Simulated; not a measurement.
This cell of Cu3N (ReO3 type, space group Pm-3m) is off equilibrium:

```
Cu3N
1.0
    3.78721     0.00000     0.00000
    0.00000     3.78721     0.00000
    0.00000     0.00000     3.78721
N Cu
1 3
Direct
  0.05017   0.00000   0.00000
  0.50000   0.00000   0.00000
  0.00000   0.00000   0.50000
  0.00000   0.50000   0.00000
```

The numbers are results of r2SCAN (plane waves to 500 eV, PAW, scalar-relativistic), not measurements. k mesh 7×7×7 (Γ-centred), Fermi-Dirac smearing 0.05 eV. E stands for the smeared free energy. Compression counts positive. Cu3N is run without spin polarisation. Cu3N was relaxed with its symmetry unable to fall.

Predict the force on every atom, in eV/Å.


```
atom      Fx     Fy     Fz
----  ------  -----  -----
N1    -4.316  0.000  0.000
Cu2    4.078  0.000  0.000
Cu3    0.119  0.000  0.000
Cu4    0.119  0.000  0.000
```

Give the stress tensor in GPa and the pressure.


```
   10.1      0.0      0.0
    0.0     -0.8      0.0
    0.0      0.0     -0.8
```
The pressure, a third of the trace, is 2.8 GPa.

In it atom 1 sits (0.190, 0.000, 0.000) Å away from its relaxed site. What is its energy relative to the relaxed cell?

377 meV/cell.

(For displaced atoms, the force is minus the slope of the energy, and its curvature is a force constant, which sets phonon frequencies.)
